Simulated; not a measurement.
Bulk modulus by a P(V) fit from LDA minus that from PBEsol (% of the latter), each on its own relaxed cell (plane waves, PAW; no spin–orbit coupling, no Hubbard U), over 17 phases of the class «oxides of main-group metals»: what sign and size do you expect?

Mean 8 %, median 10 %, mean absolute 10 %; eight in ten lie between 1 and 12 %, and 88 % are above zero.

Some cases that may be named, with their rank among the 17 from the lowest: SiO2, P4_12_12 (Si on 4a, O on 8b) -8 % (rank 2); Bi2TeO2, I4/mmm (Bi on 4e, Te on 2b, O on 4d) 7 % (rank 4); Mg2ZnO3, P-3m1 (Mg on 2d, Zn on 1a, O on 2d, O on 1b) 10 % (rank 8); MgZn2O3, P-3m1 (Mg on 1a, Zn on 2d, O on 2d, O on 1b) 10 % (rank 10); ZnCdO2, P3m1 (Zn on 1a, Cd on 1c, O on 1c, O on 1a) 11 % (rank 12); Ca3GeO, anti-perovskite 12 % (rank 16).

The phases are those computed here (of each formula those with measured values and the lowest at some level), not a balanced benchmark, and neither functional is the truth. Pairs that end in unlike spin orders or unlike minima (c/a over 6 % apart, 30 % for weakly bound crystals), magnets with 4f shells, solids of gases and phases set aside for tests are left out.

Standing as an ambient phase not checked: Bi2TeO2, I4/mmm (Bi on 4e, Te on 2b, O on 4d); Mg2ZnO3, P-3m1 (Mg on 2d, Zn on 1a, O on 2d, O on 1b); MgZn2O3, P-3m1 (Mg on 1a, Zn on 2d, O on 2d, O on 1b); ZnCdO2, P3m1 (Zn on 1a, Cd on 1c, O on 1c, O on 1a); Ca3GeO, anti-perovskite. Perhaps ordered models of mixed-site phases: Mg2ZnO3, P-3m1 (Mg on 2d, Zn on 1a, O on 2d, O on 1b); MgZn2O3, P-3m1 (Mg on 1a, Zn on 2d, O on 2d, O on 1b). All cells were relaxed under the symmetry of their starts (and spin orders); stability against distortions was not tested throughout. Scalar-relativistic: spin–orbit coupling is off unless named, which matters more the heavier the elements.

Potentials: the later of the program's two PAW sets.

The program is a plane-wave DFT code.
